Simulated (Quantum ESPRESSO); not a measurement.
KMgH$_{3}$, space group P4/mmm (No. 123):

```xyz
5
Lattice="3.9682 0.0000 0.0000 0.0000 3.9682 0.0000 0.0000 0.0000 4.0280" Properties=species:S:1:pos:R:3 pbc="T T T"
K      0.0000     0.0000     0.0000
Mg     1.9841     1.9841     2.0140
H      1.9841     0.0000     2.0140
H      0.0000     1.9841     2.0140
H      1.9841     1.9841     0.0000
```
The cell was made here from a computed Materials Project entry: strained by +1 % along the cube axis and by -0.5 % across it, atoms relaxed (PBE without dispersion, pw.x of a modified build of Quantum ESPRESSO, symmetry kept). The parent is KMgH3 in Pm-3m; whether this form has been observed was not checked. Stability against distortions was not tested.

```
site  Wyckoff letter  site symmetry
----  --------------  -------------
K                  a          4/mmm
Mg                 d          4/mmm
H1                 e            mmm
H2                 c          4/mmm
```

Cores are frozen. Against all-electron runs on small test molecules, this scheme's |Vzz| missed by −3 to +1 % on H. Mg had no test against all-electron runs.

Question: Where does symmetry force the field gradient to vanish or to be axial, and what does the PAW reconstruction of the field gradient on a scalar-relativistic PBE ground state (Quantum ESPRESSO, JTH datasets) give?

Answer: 
| site | by symmetry | Vzz (a.u.) | η_Q |
|---|---|---|---|
| K | axial, η = 0 (an axis of order 3 or more) | under 0.02 | – |
| Mg | axial, η = 0 (an axis of order 3 or more) | 0.023 | 0.00 |
| H1 | η is free | 0.056 | 0.01 |
| H2 | axial, η = 0 (an axis of order 3 or more) | 0.050 | 0.00 |
